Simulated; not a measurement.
Task: LaNiO$_{3}$ in space group R-3c (No. 167; La on 6a, Ni on 6b, O on 18e) is relaxed with PBE (plane waves, PAW). What lattice parameters of the conventional cell result?

Result: a = 5.505 Å, c = 13.109 Å.

Task: Give the free coordinates with the occupied sites.

Result: In one choice of origin and axes:

| atom | site | symmetry | x | y | z |
|---|---|---|---|---|---|
| La | 6a | 32 | 0.0000 | 0.0000 | 0.2500 |
| Ni | 6b | -3. | 0.0000 | 0.0000 | 0.0000 |
| O | 18e | .2 | 0.5573 | 0.5573 | 0.2500 |

Task: Is it a metal or does it have a gap at this level?

Result: No gap at this level.

The workflow started from a Materials Project entry (that database holds measured and hypothetical structures alike); the Crystallography Open Database files this formula in space group No. 167, but the cells were not matched. Whether it is the stable phase at ambient conditions was not checked. Symmetry was held in the PBE relaxation; its stability against distortions is not shown here. The final state is ferromagnetic, the only order run, not a proven ground state. No Hubbard U is applied. The compound may be a true metal, but semilocal functionals without U, or a wrong spin order, can also close a gap. Scalar-relativistic: spin–orbit coupling is off unless named, which matters more the heavier the elements.

Potentials: the later of the program's two PAW sets.
